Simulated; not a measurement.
Input:

InAs:
```cif
data_As2In2
_chemical_formula_sum 'In2 As2'
_space_group_name_H-M_alt 'P 1'
_space_group_IT_number 1
_cell_length_a 4.36558
_cell_length_b 4.36558
_cell_length_c 7.17099
_cell_angle_alpha 90.000
_cell_angle_beta 90.000
_cell_angle_gamma 120.000
loop_
_space_group_symop_operation_xyz
  'x, y, z'
loop_
_atom_site_label
_atom_site_type_symbol
_atom_site_fract_x
_atom_site_fract_y
_atom_site_fract_z
_atom_site_occupancy
In1 In 0.66667 0.33333 0.50041 1
In2 In 0.33333 0.66667 0.00041 1
As1 As 0.66667 0.33333 0.87509 1
As2 As 0.33333 0.66667 0.37509 1
```

This is the PBE-relaxed structure.

**Question.** All from DFT-PBE with PAW potentials, unless another level is named. Predict the electronic character.

**Answer.** no gap, with almost no states at the Fermi level (zero-gap or semimetallic).

**Question.** Next, the formation energy from the elements (no fitted shifts)?

**Answer.** -0.23 eV/atom.

Space group P6_3mc (wurtzite). The first step of the workflow began from a Materials Project structure, measured or hypothetical; the Crystallography Open Database copy checked does not list it. It is not the phase usual at ambient conditions (space group No. 216). The cell was relaxed with PBE under the symmetry of its start; its stability against distortions is not shown here. The references are the lowest solids computed at this level, not always the standard phases. Spin–orbit coupling is left out wherever it is not named.

Potentials: the later of the program's two PAW sets.
